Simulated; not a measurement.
Property card for ZrMo

ZrMo:
```
CELL_PARAMETERS angstrom
      0.00000     2.71081     2.71081
      2.71081     0.00000     2.71081
      2.71081     2.71081     0.00000
ATOMIC_POSITIONS crystal
  Mo 0.00000 0.00000 0.00000
  Zr 0.50000 0.50000 0.50000
```

Space group Fm-3m (No. 225), rock salt; conventional cell a = 5.422 Å, b = 5.422 Å, c = 5.422 Å, α = 90.00°, β = 90.00°, γ = 90.00°.

Method: PBEsol (plane waves, PAW). The cell and atoms are relaxed at this level. Other levels are named where they apply.

Cell and energy:

- Volume per atom = 19.92 Å³
- Density = 7.80 g/cm³
- Formation energy from the elements (no fitted shifts) = 1.01 eV/atom

Electronic structure:

Electronic character: metallic (no gap)
Density of states at the Fermi level: 1.3 states/eV per atom (mean over ±0.08 eV)
Gap with spin–orbit coupling: none (metallic)

Mechanics:

- Bulk modulus (Birch–Murnaghan fit): 126 GPa
- Pressure derivative B′: 3.8
- Elastic constants (relaxed ions, GPa): C11 = 281, C12 = 45.4, C44 = -109
- Mechanical stability: unstable (C has a negative eigenvalue)

Phonons:

- Highest zone-centre frequency: 236 cm^-1
- Zone-centre stability: no imaginary mode at Γ

The start of the workflow was typed in or built on a structure type; neither database checked (COD, Materials Project) lists it. Its standing as an ambient phase is unchecked. The cell was relaxed with PBEsol under the symmetry of its start. No spin polarisation was allowed. Its formation energy is positive at this level, so the cell may be metastable or incomplete. As this level gives no gap, shear constants depend on the k-mesh and smearing (Fermi–Dirac, 0.1 eV here). As this level gives no gap, phonon frequencies hold no LO–TO term and depend on the k-mesh and smearing (Fermi–Dirac, 0.1 eV here). The references are the lowest solids computed at this level, not always the standard phases. Scalar-relativistic: spin–orbit coupling is off unless named, which matters more the heavier the elements.

Potentials: the earlier of the program's two PAW sets. The files were generated under PBE; for other functionals the program regenerates the frozen cores, and for LDA and PBEsol the local potential too.
